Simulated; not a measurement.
KBeBr6: balancing the decomposition

Level of theory: DFT PBE, scalar-relativistic, plane waves, PAW. Settings: cutoff 420 eV, Γ-centred meshes spaced at most about 0.3 Å⁻¹, and about 0.25 Å⁻¹ or finer for metals (2π included), Gaussian smearing. No spin polarisation.

Energies over the elements count from the elements' standard structures at the same level, with no fitted energy shifts. The references include crystalline Br.

These are static total energies at zero pressure. Weakly bound directions are ill-defined at this level, which has no dispersion term (BeBr2 Ibam). In KBeBr6 Fm-3m an odd number of electrons in the primitive cell allows no gap without spin; a larger cell or a magnetic state could open one. A magnetic state wasn't ruled out in cells without spin, among them KBeBr6 Fm-3m. The reference form of Br is held partly by dispersion forces, which this level lacks.

A trial structure of KBeBr6 (reached from: ordered mixture on the cation sites of rhenium trioxide; relaxed: space group Fm-3m (No. 225), a = 11.366 Å) has a formation energy of -0.405 eV/atom. At its composition the lowest mixture among the elements and 2 reference phases computed alike (others may be missing) consists of these:

```csv
phase,source,ΔE_f (eV/atom)
Br2 (solid),element,0.000
BeBr2 (Ibam),Materials Project,-1.043
KBr (Fm-3m),COD,-1.769
```

Problem. Write the balanced decomposition and find its energy per atom, per formula unit and per mole of formula units.

Solution. Balancing K, Be and Br gives 2 KBeBr6 → 3 Br2 + 2 BeBr2 + 2 KBr. The left side holds 16 atoms, and the products take 6/16 (Br2), 6/16 (BeBr2) and 4/16 (KBr) of them. The mixture therefore lies at 6/16 × (0.000) + 6/16 × (-1.043) + 4/16 × (-1.769) = -0.833 eV/atom. The reaction energy is -0.833 − (-0.405) = -0.428 eV/atom. Times 8 atoms that is -3.424 eV per KBeBr6, and times 96.485 it is -330 kJ per mole of KBeBr6. Decomposition is downhill, so the trial structure is unstable against this mixture.
